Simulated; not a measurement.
An unnamed-code run. Input:

Unnamed-code input:
```yaml
crystal:
  lattice:
    - [4.0932518672, 0.0, 0.0]
    - [-2.0466259336, 3.5448601011, 0.0]
    - [0.0, 0.0, 6.7700532049]
  atoms:
    - { symbol: Mg, position: [0.0, 0.0, 0.0] }
    - { symbol: Al, position: [0.6666666667, 0.3333333333, 0.3680293448] }
    - { symbol: Al, position: [0.3333333333, 0.6666666667, 0.6319706552] }
    - { symbol: Ge, position: [0.6666666667, 0.3333333333, 0.7569848509] }
    - { symbol: Ge, position: [0.3333333333, 0.6666666667, 0.2430151491] }
kpoints:
  mp_grid: { grid: [12, 12, 6] }
  band_path:
    path:
      - [[0.0, 0.0, 0.0], [0.5, 0.0, 0.0], [0.3333333333, 0.3333333333, 0.0], [0.0, 0.0, 0.0], [0.0, 0.0, 0.5], [0.5, 0.0, 0.5], [0.3333333333, 0.3333333333, 0.5], [0.0, 0.0, 0.5]]  # Γ-M-K-Γ-A-L-H-A
      - [[0.5, 0.0, 0.5], [0.5, 0.0, 0.0]]  # L-M
      - [[0.3333333333, 0.3333333333, 0.5], [0.3333333333, 0.3333333333, 0.0]]  # H-K
    npoints: 12
hamiltonian:
  xc: r2scan
  pseudopotentials: { paw: { folder: ./paw }, kind: paw }
scf:
  n_extra_bands: 10
  convergence: { dr2_threshold: 0.0000000001 }
  occupations: { method: gaussian, width: 0.05 }
checkpoint: { write: metal.run }
output:
  forces: true
  stress: true
  eigenvalues: true
  cutoff_correction: 700 eV
  dos:
    e_range: [-15.0, 12.0]
    de: 0.05
    nscf_kmesh: { grid: [18, 18, 9] }
    projected: { site_lists: { cell: [Al, Ge, Mg] } }
```

Output (shortened):

```
Pseudopotentials: kind: paw
Pseudopotential: Mg, paw, valence charge 10
Pseudopotential: Al, paw, valence charge 3
Pseudopotential: Ge, paw, valence charge 14
Functional definition: r2SCAN
Crystal: 5 atoms, lattice volume = 98.234 Å³
Basis set: ecut = 500 eV, 2539 PW (Γ), exchange–correlation on 120×120×200 points (64 copies of the dense FFT grid, shifted against one another)
Bands: 32, of which v1, the nominal top of the filled ones, is band 22 counted from 1 (21 counted from 0)
Symmetry: 12 space group operations
Space group: P-3m1 (ITA 164), of the structure as read, at distance tolerance 4.6e-5 Å
k-points: 100 of 864
PAW frozen core: Mg, regenerated for the run's functional
PAW frozen core: Al, regenerated for the run's functional
PAW frozen core: Ge, regenerated for the run's functional
Initial density: superposition of atomic densities (chi_scale 0.1, normalization cell, long waves kept (reshape's long-wave potential 0.07 eV rms))
Initial wavefunctions: pseudopotential atomic-orbital guess
Eigensolver: davidson
Functional: x = r2scan, c = r2scan; τ floored in thin density (d = 2e-4 eV/Å³)
iter 1 solved again at ethr=2.67e-3 eV; its pass at ethr=3.10e-3 eV (dr2=1.18e0 eV) is discarded
SCF iter   1: F=—  HF=-11613.390683 eV  |F-HF|=—  |Δ(HF+E_count)|=         —  Δρ=3.69e-2  dr2=1.18e0  dr2_τ=1.69e-2  ethr=2.67e-3  ⟨swp⟩=1.2  Hψ=18838  notcnv=0
all-band conjugate gradients solve this SCF's bands
preconditioner: auto → Kerker (q_TF=auto, 2.386 Å⁻¹)
SCF iter   2: F=—  HF=-11613.585476 eV  |F-HF|=—  |Δ(HF+E_count)|=   1.95e-1  Δρ=2.38e-2  dr2=5.67e-1  dr2_τ=4.53e-3  ethr=2.67e-3  ⟨swp⟩=2.0  Hψ=4193  notcnv=0
SCF iter   3: F=—  HF=-11613.703068 eV  |F-HF|=—  |Δ(HF+E_count)|=   1.18e-1  Δρ=4.07e-3  dr2=2.99e-2  dr2_τ=2.19e-4  ethr=1.29e-3  ⟨swp⟩=2.5  Hψ=5096  notcnv=0  defer=42
SCF iter   4: F=—  HF=-11613.706085 eV  |F-HF|=—  |Δ(HF+E_count)|=   3.02e-3  Δρ=1.70e-3  dr2=4.60e-3  dr2_τ=1.31e-5  ethr=6.78e-5  ⟨swp⟩=2.0  Hψ=4971  notcnv=0  defer=116
SCF iter   5: F=—  HF=-11613.707028 eV  |F-HF|=—  |Δ(HF+E_count)|=   9.43e-4  Δρ=6.33e-4  dr2=5.24e-4  dr2_τ=2.80e-6  ethr=1.05e-5  ⟨swp⟩=2.8  Hψ=6008  notcnv=0  defer=116
SCF iter   6: F=—  HF=-11613.706946 eV  |F-HF|=—  |Δ(HF+E_count)|=   8.20e-5  Δρ=2.56e-4  dr2=1.11e-4  dr2_τ=1.15e-6  ethr=1.19e-6  ⟨swp⟩=2.0  Hψ=4880  notcnv=0  defer=116
SCF iter   7: F=—  HF=-11613.706897 eV  |F-HF|=—  |Δ(HF+E_count)|=   4.90e-5  Δρ=9.02e-5  dr2=2.31e-5  dr2_τ=1.01e-7  ethr=2.53e-7  ⟨swp⟩=2.0  Hψ=4879  notcnv=0  defer=116
SCF iter   8: F=—  HF=-11613.706900 eV  |F-HF|=—  |Δ(HF+E_count)|=   2.67e-6  Δρ=2.95e-5  dr2=4.61e-6  dr2_τ=7.76e-9  ethr=5.26e-8  ⟨swp⟩=2.2  Hψ=3599  notcnv=0  defer=116
SCF iter  12: F=-11613.706899 eV  HF=-11613.706899 eV  |F-HF|=1.82e-11  |Δ(HF+E_count)|=  9.09e-11  Δρ=2.03e-7  dr2=5.06e-11  dr2_τ=4.34e-13  ethr=1.00e-12  ⟨swp⟩=6.7  Hψ=12297  notcnv=0
the search or the solves at the SCF's close seem to have found levels that the self-consistency loop had missed (the run counts 1) …
SCF 1 converged in 12 iterations: F = -11613.706899 eV  dr2 = 5.06e-11
NSCF: frozen V_eff on 111 k-points
NSCF: frozen V_eff on 293 k-points
SCF converged after 12 iterations
Free energy (F): -11613.706899 eV
Harris-Foulkes:  -11613.706899 eV  (|F-HF|=1.82e-11)
Internal energy: -11613.706163 eV  (E = F + TS)
E sigma→0 (E₀):  -11613.706531 eV
Entropy (-TS):   -0.000737 eV (-0.147 meV/atom)
Estimated correction to a cutoff of 700 eV: -0.003962 eV
Fermi energy:    8.166138 eV
--- Per-component energies (eV) ---
  E_band       = -651.746566
  E_kinetic    = 302.358222
  E_local      = -6549.716038  (includes V_loc(G=0)·N_el)
  E_nonlocal   = 650.104994
  E_hartree    = 2920.837931
  E_xc         = -227.668269
  E_vxc        = -236.360246  (∫ρ·V_xc dr)
  E_paw        = -5306.912417  (= ΣΔE_a)
  E_vpaw       = -671.628709  (= ΣTr[D̂ρ^β])
  E_aug_tail   = -0.000036  (compensation charges beyond the density's cutoff)
  E_vtau       = 11.819439  (kinetic-family band-sum trace: ∫τ·v_τ [+ j·A + Jᵃ·Aᵃ] dr)
  E_ewald      = -3400.392603
  E_core_change = -2.317946  (= ΣΔE_core)
  E_smearing   = -0.000737  (= −TS)
  E_closure    = 0.000000  (closes the sum)
  Σ components = -11613.706899   (vs F -11613.706899, Δ=0.00e0)
  [band-id]    e_kinetic+e_local+e_nonlocal+2·e_hartree+e_vxc+e_vpaw+e_augmentation_tail+e_vtau = -651.746513   (vs E_band -651.746566, Δ=5.34e-5)
--- Forces (eV/Å), atoms counted from 1 ---
  atom   1  Mg     0.00000000     0.00000000     0.00000000
  atom   2  Al     0.00000000     0.00000000     0.00089203
  atom   3  Al     0.00000000     0.00000000    -0.00089203
  atom   4  Ge     0.00000000     0.00000000     0.00113106
  atom   5  Ge     0.00000000     0.00000000    -0.00113106
  max |Σ_I F_I| component: 4.63e-18 eV/Å
--- Stress (GPa, compression-positive) ---
        0.005646       0.000000       0.000000
        0.000000       0.005646       0.000000
        0.000000       0.000000       0.000717
  P = ⅓ Tr σ = 0.0040 GPa (0.040 kbar)
  The stress holds the Pulay correction. Without it, at fixed plane waves, as pw.x and ABINIT print it: P = -0.0148 GPa
  The stress includes an estimate of the error left by incomplete SCF convergence (largest component 0.0000 GPa).
--- Band table (eV; the first three rows and the last of 100) ---
  k-point 0: bands = ["-71.9136", "-37.0144", "-37.0065", "-37.0065", "-16.6588", "-16.6583", "-16.6583", "-16.6578", "-16.6557", "-16.6557", "-16.6299", "-16.6299", "-16.6282", "-16.6282", "-4.1132", "-1.9812", "1.4364", "6.6538", "6.6538", "8.1241", "8.1947", "8.1947", "9.1196", "10.7049", "10.8252", "10.8252", "11.3229", "12.0383", "12.0383", "13.7984", "13.7984", "14.2511"]
  k-point 1: bands = ["-71.9136", "-37.0144", "-37.0065", "-37.0065", "-16.6587", "-16.6583", "-16.6583", "-16.6579", "-16.6557", "-16.6557", "-16.6301", "-16.6301", "-16.6281", "-16.6281", "-4.0458", "-2.2007", "1.8326", "6.7019", "6.7019", "7.2990", "8.1106", "8.1106", "9.0264", "10.8027", "10.8027", "10.9804", "11.7558", "11.9128", "11.9128", "13.9445", "13.9445", "14.2679"]
  k-point 2: bands = ["-71.9136", "-37.0144", "-37.0065", "-37.0065", "-16.6586", "-16.6583", "-16.6583", "-16.6579", "-16.6556", "-16.6556", "-16.6303", "-16.6303", "-16.6279", "-16.6279", "-3.8696", "-2.6243", "2.7863", "5.8206", "6.8182", "6.8182", "7.9205", "7.9205", "9.1492", "10.5463", "10.8667", "10.8667", "11.5332", "11.5332", "13.0743", "14.6566", "14.6566", "14.6847"]
  k-point 99: bands = ["-71.9136", "-37.0142", "-37.0073", "-37.0073", "-16.6592", "-16.6592", "-16.6566", "-16.6565", "-16.6526", "-16.6526", "-16.6274", "-16.6274", "-16.6272", "-16.6268", "-1.3436", "-1.3436", "1.8053", "1.8053", "3.1456", "3.6173", "6.5190", "6.5190", "9.4984", "9.4984", "10.3858", "11.2953", "13.6022", "14.0395", "14.0395", "14.7047", "14.7047", "15.1762"]
  band table: 32 of 32 bands, residual norms ≤ 1.0e-3 eV
```

Cost: very roughly 3.0 core-minutes on shared cores.

The first step of the workflow began from a Materials Project structure, measured or hypothetical; the Crystallography Open Database copy checked does not list it. Its standing as an ambient phase is unchecked. The cell was relaxed with r²SCAN under the symmetry of its start; whether a distortion lowers the energy is not shown. Spin–orbit coupling is left out wherever it is not named.

Potentials: the earlier of the program's two PAW sets. The files were generated under PBE; for other functionals the program regenerates the frozen cores, and for LDA and PBEsol the local potential too.

The unnamed code is a plane-wave DFT program.
